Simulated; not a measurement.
## Polymorphs of Al3Se

Level of theory: DFT PBE, scalar-relativistic, plane waves, PAW. Settings: cutoff 420 eV, Γ-centred meshes spaced at most about 0.3 Å⁻¹, and about 0.25 Å⁻¹ or finer for metals (2π included), Gaussian smearing. No spin polarisation.

Formation energies are uncorrected and refer to the elements' standard structures at the same level.

Temperature and zero-point effects are left out. The comparison covers the computed candidates alone. In I4/mmm, Pm-3m at 19.0 Å³/atom, P6/mmm, Pm-3m at 35.3 Å³/atom an odd number of electrons in the primitive cell allows no gap without spin; a larger cell or a magnetic state could open one. The reference form of Se is held partly by dispersion forces, which this level lacks.

Invented guesses were relaxed alike, and ends that match in structure were merged. ΔE counts from the first row. Coordination counts Al atoms around Se (those within 1.25 times the shortest such distance or 1.15 times the sum of covalent radii; a plus sign parts nearer from farther groups; the shortest distance is added where it is long for a bond). The ends were matched against large subsets of the Crystallography Open Database and the Materials Project, so a missing match doesn't prove that a structure is unreported.

| # | reached from | type and space group | atoms | Å³/atom | coordination | ΔE (meV/atom) | gap on mesh (eV) | in databases |
| --- | --- | --- | --- | --- | --- | --- | --- | --- |
| 1 | TiAl3 (D0_22) type (I4/mmm) | I4/mmm (No. 139) | 4 | 19.0 | Se 4+8 | 0 | 0.00 | no match |
| 2 | Cu3Au (L1_2) type (Pm-3m) | Pm-3m (No. 221) | 4 | 19.0 | Se 12 from 3.0 Å | 63 | 0.00 | no match |
| 3 | A15 type (Pm-3n) | Pm-3n (No. 223) | 8 | 18.9 | Se 12 from 3.0 Å | 100 | 0.00 | no match |
| 4 | random cell | P6/mmm (No. 191) | 4 | 20.3 | Se 12 from 3.1 Å | 193 | 0.00 | no match |
| 5 | anti-ReO3 type (Pm-3m) | anti-ReO3, Pm-3m (No. 221) | 4 | 35.3 | Se 6 | 904 | 0.00 | no match |

The lowest: Space group I4/mmm (No. 139), tetragonal, a = 3.971 Å, c = 9.625 Å. Al on a site of symmetry 4/mmm is surrounded by 4 Se at 2.81 Å and 8 Al at 3.12 Å; Al on a site of symmetry -4m2 has 4 Al at 2.81 Å, 4 Al at 3.12 Å and 4 Se at 3.12 Å; Se is surrounded by 4 Al at 2.81 Å and 8 Al at 3.12 Å. Its energy over the elements is +0.09 eV/atom. It can't be a ground state, since the elements alone are lower. An observed structure of this formula, if there is one, may be missing.

```cif
data_structure
_symmetry_space_group_name_H-M 'I4/mmm'
_symmetry_Int_Tables_number 139
_cell_length_a 3.9712
_cell_length_b 3.9712
_cell_length_c 9.6253
_cell_angle_alpha 90.000
_cell_angle_beta 90.000
_cell_angle_gamma 90.000
_cell_volume 151.79
loop_
_atom_site_label
_atom_site_type_symbol
_atom_site_symmetry_multiplicity
_atom_site_Wyckoff_symbol
_atom_site_fract_x
_atom_site_fract_y
_atom_site_fract_z
_atom_site_occupancy
Al1 Al 2 b 0.50000 0.50000 0.00000 1
Al2 Al 4 d 0.50000 0.00000 0.25000 1
Se1 Se 2 a 0.00000 0.00000 0.00000 1
```

The second: Space group Pm-3m (No. 221), cubic, a = 4.234 Å. Al is surrounded by 4 Se at 2.99 Å and 8 Al at 2.99 Å; around Se lie 12 Al at 2.99 Å. Counting Al atoms around Se, the first has Se 4+8 and the second has Se 12 from 3.0 Å. Cells relaxed within their symmetry can be saddle points.

```
CELL_PARAMETERS angstrom
4.23367 0.00000 0.00000
0.00000 4.23367 0.00000
0.00000 0.00000 4.23367
ATOMIC_POSITIONS crystal
Al 0.00000 0.50000 0.50000
Al 0.50000 0.00000 0.50000
Al 0.50000 0.50000 0.00000
Se 0.00000 0.00000 0.00000
```

Some structure types and database cells were kept out of the candidates from the start, so a known form may be missing.
